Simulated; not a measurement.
**Polymorphs of LaSiO**

These are results of DFT PBE, scalar-relativistic, plane waves, PAW, not measurements. All cells share a 420 eV cutoff and Γ-centred k meshes spaced at most about 0.3 Å⁻¹ (about 0.25 or finer for metals, 2π included). No spin polarisation.

Formation energies are uncorrected and refer to the elements' standard structures at the same level (O₂ as a molecule).

All energies are static (0 K, no zero-point motion). Only the structures computed here compete, so a lower one can exist. In Pmmm, P-6m2, P4/mmm an odd number of electrons in the primitive cell allows no gap without spin; a larger cell or a magnetic state could open one. A magnetic state wasn't ruled out in cells without spin, among them Pmmm, P-6m2, P4/mmm.

Invented guesses were relaxed alike, and ends that match in structure were merged. ΔE counts from the first row. Coordination counts O atoms around La and Si (those within 1.25 times the shortest such distance or 1.15 times the sum of covalent radii, 1.27 where that leaves under three; a plus sign parts nearer from farther groups; the shortest distance is added where it exceeds 1.18 times the sum of covalent radii). The ends were matched against large subsets of the Crystallography Open Database and the Materials Project, so a missing match doesn't prove that a structure is unreported.

| # | reached from | type and space group | atoms | Å³/atom | coordination | ΔE (meV/atom) | gap on mesh (eV) | in databases |
| --- | --- | --- | --- | --- | --- | --- | --- | --- |
| 1 | NdClO type (P4/nmm) | P4/nmm (No. 129) | 6 | 20.8 | La 4, Si 4+4 from 4.2 Å | 0 | 0.00 | no match |
| 2 | GdSiRu type (P4/nmm) | P4/nmm (No. 129) | 6 | 18.8 | La 4, Si 1 | 246 | 0.00 | no match |
| 3 | TmCoC type (Pmmm) | Pmmm (No. 47) | 3 | 18.2 | La 4, Si 2 | 360 | 0.00 | no match |
| 4 | TbNiAs type (P-6m2) | P-6m2 (No. 187) | 3 | 18.1 | La 6, Si 3 from 2.2 Å | 986 | 0.00 | no match |
| 5 | random cell | P4/mmm (No. 123) | 3 | 22.2 | La 8 from 3.5 Å, Si 2 | 1270 | 0.00 | no match |

The lowest: Space group P4/nmm (No. 129), tetragonal, a = 3.887 Å, c = 8.250 Å. Around La lie 4 O at 2.34 Å and 1 Si at 3.25 Å; Si has 4 Si at 2.88 Å and 1 La at 3.25 Å; O is surrounded by 4 La at 2.34 Å and 4 O at 2.75 Å. Its energy over the elements is −1.87 eV/atom. It lies below the elements, which doesn't yet make it stable against other compounds or structures. An observed structure of this formula, if there is one, may be missing.

```
La Si O
1.0
     3.88685    0.00000    0.00000
     0.00000    3.88685    0.00000
     0.00000    0.00000    8.24970
La Si O
2 2 2
Cartesian
  0.0000 1.9434 6.9505
  1.9434 0.0000 1.2992
  1.9434 0.0000 4.5483
  0.0000 1.9434 3.7014
  0.0000 0.0000 0.0000
  1.9434 1.9434 0.0000
```

The second: Space group P4/nmm (No. 129), tetragonal, a = 5.016 Å, c = 4.489 Å. Around La lie 4 O at 2.58 Å and 8 Si at 3.31–3.42 Å; around Si lie 1 O at 1.74 Å, 1 O at 2.75 Å and 8 La at 3.31–3.42 Å; O is surrounded by 1 Si at 1.74 Å and 4 La at 2.58 Å. The shortest distance is 2.34 Å (La–O) in the first and 1.74 Å (Si–O) in the second. Cells relaxed within their symmetry can be saddle points.

Space group P4/nmm:1 (No. 129). a = 5.016 Å, b = 5.016 Å, c = 4.489 Å, α = 90.00°, β = 90.00°, γ = 90.00°
```csv
atom,site,symmetry,x,y,z
La,2a,-4m2,0.0000,0.0000,0.0000
Si,2c,4mm,0.5000,0.0000,0.5186
O,2c,4mm,0.5000,0.0000,0.1307
```

Some types were kept out of the candidates beforehand, so the set may lack a known form.
